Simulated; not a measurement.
Here is the system:

LiNbO3:
```yaml
crystal:
  lattice:
    - [2.59111, 1.49598, 4.54949]
    - [-2.59111, 1.49598, 4.54949]
    - [0.00000, -2.99196, 4.54949]
  atoms:
    - { symbol: Li, position: [0.75000, 0.75000, 0.75000] }
    - { symbol: Li, position: [0.25000, 0.25000, 0.25000] }
    - { symbol: Nb, position: [0.00000, 0.00000, 0.00000] }
    - { symbol: Nb, position: [0.50000, 0.50000, 0.50000] }
    - { symbol: O, position: [0.62962, 0.87038, 0.25000] }
    - { symbol: O, position: [0.37038, 0.12962, 0.75000] }
    - { symbol: O, position: [0.25000, 0.62962, 0.87038] }
    - { symbol: O, position: [0.75000, 0.37038, 0.12962] }
    - { symbol: O, position: [0.87038, 0.25000, 0.62962] }
    - { symbol: O, position: [0.12962, 0.75000, 0.37038] }
```

This is the PBEsol-relaxed structure.

Q: All from the unnamed program at the PBEsol level (PAW), unless another level is named. Estimate the electronic dielectric constant ε∞ (DFPT).

A: 6.14 (xx = yy), 6.85 (zz).

Q: And the Born charges (a third of the trace)?

A: Li +1.13, Nb +8.62, O -3.25 e.

Space group R-3c. The first step of the workflow began from a Materials Project structure, measured or hypothetical; the Crystallography Open Database files this formula in space group No. 167, but the cells were not matched. It is not the phase usual at ambient conditions (space group No. 161). The PBEsol relaxation kept the symmetry of its start; whether a distortion lowers the energy is not shown. No spin polarisation was allowed. Spin–orbit coupling is left out wherever it is not named.

Potentials: the later of the program's two PAW sets.
